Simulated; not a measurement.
BaTiO3:
```cif
data_Ba3O9Ti3
_chemical_formula_sum 'Ba3 Ti3 O9'
_space_group_name_H-M_alt 'R3m :H'
_space_group_IT_number 160
_space_group_name_Hall 'R 3 -2"'
_cell_length_a 5.72637
_cell_length_b 5.72637
_cell_length_c 7.06896
_cell_angle_alpha 90.000
_cell_angle_beta 90.000
_cell_angle_gamma 120.000
loop_
_atom_site_label
_atom_site_type_symbol
_atom_site_symmetry_multiplicity
_atom_site_Wyckoff_symbol
_atom_site_fract_x
_atom_site_fract_y
_atom_site_fract_z
_atom_site_occupancy
Ba1 Ba 3 a 0.00000 0.00000 0.99564 1
Ti1 Ti 3 a 0.00000 0.00000 0.48142 1
O1 O 9 b 0.00710 0.50355 0.01574 1
```
(The calculation used a cell of 5 atoms; values per cell refer to that cell.)

Relaxed at zero pressure with plane-wave PAW PBE.

Question: The volume is raised by 6 % and shape and atoms relax at that volume. What pressure results, and how do the axes share the change?

Answer: -4.5 GPa; a 1.7 %, b 1.7 %, c 2.5 %; the energy rises by 12 meV/atom.

Question: Give the new structure.

Answer: 
Space group R3m, hexagonal axes (No. 160); a = b = 5.824 Å, c = 7.244 Å, α = β = 90.00°, γ = 120.00°

```tsv
atom	site	symmetry	x	y	z
Ba	3a	3m	0.0000	0.0000	0.9907
Ti	3a	3m	0.0000	0.0000	0.4751
O	9b	.m	0.0108	0.5054	0.0195
```

The phase is kept; no other phase was compared at this pressure.

This is a known low-temperature phase of the composition, computed here at zero pressure and temperature. The cell was relaxed with PBE under the symmetry of its start; its stability against distortions is not shown here. The run is not spin-polarised. Scalar-relativistic: spin–orbit coupling is off unless named, which matters more the heavier the elements.

Potentials: the later of the program's two PAW sets.
